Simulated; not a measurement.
**Calculated 209Bi NMR of the central transition for Bi2S3**

Cell: an entry of the Crystallography Open Database (COD) (listed for 1.0 GPa) whose atoms were relaxed with PBE, the cell held.

```cif
data_Bi2S3
_symmetry_space_group_name_H-M 'Pnma'
_symmetry_Int_Tables_number 62
_cell_length_a 11.1360
_cell_length_b 3.9574
_cell_length_c 11.0350
_cell_angle_alpha 90.000
_cell_angle_beta 90.000
_cell_angle_gamma 90.000
loop_
_atom_site_label
_atom_site_type_symbol
_atom_site_symmetry_multiplicity
_atom_site_Wyckoff_symbol
_atom_site_fract_x
_atom_site_fract_y
_atom_site_fract_z
Bi1 Bi 4 c 0.0067 0.2500 0.6753
Bi5 Bi 4 c 0.3338 0.2500 0.4686
S9 S 4 c 0.0503 0.2500 0.1297
S13 S 4 c 0.3771 0.2500 0.0566
S17 S 4 c 0.2185 0.2500 0.8049
```

One atom of each set is listed.

All values are calculated (DFT, PBE, plane waves and PAW, scalar-relativistic, 420 eV cutoff, Γ-centred 3×7×3 k-points, Fermi–Dirac smearing 0.02 eV), not measured.

209Bi has I = 9/2 and Q = -516.0 mb (Pyykkö 2018); at 35.2 T its Larmor frequency is ν₀ = 245.1 MHz (from the bare nuclear moment; shielding lowers the observed one by a per cent or two). Only the quadrupole interaction is simulated: positions count from each site's isotropic chemical shift, and shift anisotropy, dipolar and J coupling are left out.

(1) What does the 209Bi spectrum (static powder) show for each site?

## Answers

(1) 

```csv
site,first shell,C_Q (MHz),η,P_Q (MHz),δ_QIS (ppm),breadth (kHz)
Bi1,7 S at 2.70–3.22 Å,-53.1,0.75,57.9,-77.4,140
Bi5,7 S at 2.64–3.22 Å,203,0.10,203,-951,1314
```

δ_QIS = −(ν_Q²/30ν₀²)[I(I+1) − 3/4](1 + η²/3) × 10⁶ ppm with ν_Q = 3|C_Q|/[2I(2I−1)]; it falls as 1/B₀² in ppm, and the breadth as 1/B₀ in kHz.

Spin–orbit coupling is left out, which by the program's warning shifts gradients at and beside heavy atoms such as Bi by some per cent, and by up to a factor of two. Newer work puts Q(²⁰⁹Bi) near −420 mb, which would lower these couplings by about a fifth.

The relaxation (6 steps) took 3.8 min of wall time (7.5 min of CPU time) and 1.4 GiB at its peak, on 2 threads of Arm Neoverse V1 (aarch64; 28 cores open to the job, memory cap 5.0 GiB, no GPU), a shared host with a load of 0.9 a core.
